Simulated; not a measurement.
## LiB₂H₄ and its competing phases

These are results of DFT PBE, scalar-relativistic, plane waves, PAW, not measurements. All cells share a 420 eV cutoff and Γ-centred k meshes spaced at most about 0.3 Å⁻¹ (about 0.25 or finer for metals, 2π included). No spin polarisation.

Formation energies are uncorrected and refer to the elements' standard structures at the same level (H₂ as a molecule).

These are static total energies at zero pressure. Weakly bound directions are ill-defined at this level, which has no dispersion term (LiB2H4 P-1). With hydrogen, zero-point motion can shift formation energies by some tens of meV/atom.

The competitors are the elements and 6 reference phases of this chemical system (from databases or known types: B5H9, BH3, LiB, LiB3, LiBH4, LiH), relaxed at the same level; some compounds that the Crystallography Open Database lists (B3H4, B3H5, LiB5H5, LiB6H6) aren't among them, so the margin is a lower bound.

The candidate was reached from: a relaxed cell, shaken at random and relaxed again.

```yaml
crystal:
  lattice:
    - [2.47908, 0.00000, 0.00000]
    - [1.24001, 4.13309, 0.00000]
    - [0.32592, 2.00564, 5.99746]
  atoms:
    - { symbol: Li, position: [0.00000, 0.50000, 0.50000] }
    - { symbol: B, position: [0.74898, 0.97321, 0.61094] }
    - { symbol: B, position: [0.25102, 0.02679, 0.38906] }
    - { symbol: H, position: [0.13329, 0.30046, 0.24365] }
    - { symbol: H, position: [0.86671, 0.69954, 0.75635] }
    - { symbol: H, position: [0.37321, 0.80698, 0.29666] }
    - { symbol: H, position: [0.62679, 0.19302, 0.70334] }
```

Q: Is it stable, and against what?

A: Not stable. Its formation energy is -0.158 eV/atom. The lowest competing mixture at this composition is this:

```json
{"phase": "B", "space group": "-", "source": "element", "share of atoms": "0.1429", "ΔE_f (eV/atom)": "0.000"}
{"phase": "LiBH4", "space group": "Pnma (No. 62)", "source": "Materials Project", "share of atoms": "0.8571", "ΔE_f (eV/atom)": "-0.338"}
```

The mixture lies at -0.290 eV/atom, and the candidate lies at least 132 meV/atom above it (131 meV/atom from unrounded values). The candidate matches no cell in the subsets of the Crystallography Open Database and the Materials Project at hand. Whether it is a true minimum wasn't tested by phonons. It holds B–B chains (shortest 1.83 Å).
